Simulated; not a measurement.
SnSb:
```
SnSb
1.0
    0.00000     3.04265     3.04265
    3.04265     0.00000     3.04265
    3.04265     3.04265     0.00000
Sn Sb
1 1
Direct
  0.00000   0.00000   0.00000
  0.50000   0.50000   0.50000
```

Relaxed with PBEsol in a plane-wave PAW code. Indices refer to the conventional cell of Fm-3m, a = b = c = 6.085 Å, α = β = γ = 90.00°.

**Question.** Simulate the powder diffraction pattern (Cu Kα, λ = 1.54184 Å; lines above 1 %) up to 2θ = 90°.

**Answer.** Simulated powder pattern, Cu Kα, λ = 1.54184 Å (kinematic, ideal powder, no thermal factors, no anomalous dispersion; the 30 strongest lines at most, above 1 %, up to 2θ = 90°):

```tsv
2θ (°)	d (Å)	I/Imax (%)	hkl
29.35	3.043	100	(200)
41.99	2.151	75	(220)
52.06	1.757	26	(222)
60.89	1.521	12	(400)
69.02	1.361	33	(420)
76.72	1.242	25	(422)
```

The workflow started from an entry of the Crystallography Open Database (COD), which files this formula under 2 space groups. Its standing as an ambient phase is unchecked. Symmetry was held in the PBEsol relaxation; of distortions, only those at the zone centre were tested. Spin–orbit coupling is left out wherever it is not named.

Potentials: the later of the program's two PAW sets.
